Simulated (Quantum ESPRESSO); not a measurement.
Field gradients of MgF2 from a PBE PAW density (pw.x of a modified build of Quantum ESPRESSO, JTH datasets) with the all-electron reconstruction of Petrilli and co-workers. The input of pw.x:

```
&CONTROL
  calculation = 'scf'
  prefix = 'x'
  pseudo_dir = './pseudo'
  outdir = './out'
  tprnfor = .true.
/
&SYSTEM
  ibrav = 0
  nat = 6
  ntyp = 2
  ecutwfc = 45
  ecutrho = 180
  occupations = 'fixed'
  nbnd = 28
/
&ELECTRONS
  conv_thr = 1e-11
/
ATOMIC_SPECIES
Mg 24.305 Mg.GGA_PBE-JTH.UPF
F 18.998 F.GGA_PBE-JTH.UPF
CELL_PARAMETERS angstrom
    4.643980000000     0.000000000000     0.000000000000
    0.000000000000     4.734950000000     0.000000000000
    0.000000000000     0.000000000000     3.092330000000
ATOMIC_POSITIONS crystal
Mg     0.500000000000     0.500000000000     0.500000000000
Mg     0.000000000000    -0.000000000000     0.000000000000
F      0.777798890908     0.176766892787     0.500000000000
F      0.222201109092     0.823233107213     0.500000000000
F      0.277798890908     0.323233107213     0.000000000000
F      0.722201109092     0.676766892787     0.000000000000
K_POINTS automatic
5 5 7 0 0 0
```
The cell was made here from a computed Materials Project entry: F3 and its equivalents moved by 0.04 Å along (-0.93, -0.36, 0.00), space group kept. The parent is MgF2 in Pnnm; whether this form has been observed was not checked. Stability against distortions was not tested.

Vzz is the sum of three terms, each taken along its main axis: the smooth valence density, the ions (nucleus and frozen core) with the augmentation charges of all other spheres, and the all-electron minus smooth density in the atom's own sphere. The split hangs on the datasets.  Cores are frozen. Against all-electron runs on small test molecules, this scheme's |Vzz| missed by −6 to +4 % (−29 % in KF) on F. Mg had no test against all-electron runs.

```tsv
site	smooth valence density	ions and other spheres	own sphere	Vzz (a.u.)
Mg (atoms 1, 2)	0.096	-0.092	___	___
F (atoms 3, 4, 5, 6)	0.089	-0.183	___	___
```

Problem. Some entries are withheld; supply them.

Solution. 
- Mg (atoms 1, 2), own sphere: 0.079
- Mg (atoms 1, 2), Vzz (a.u.): 0.084
- F (atoms 3, 4, 5, 6), own sphere: -0.444
- F (atoms 3, 4, 5, 6), Vzz (a.u.): -0.538
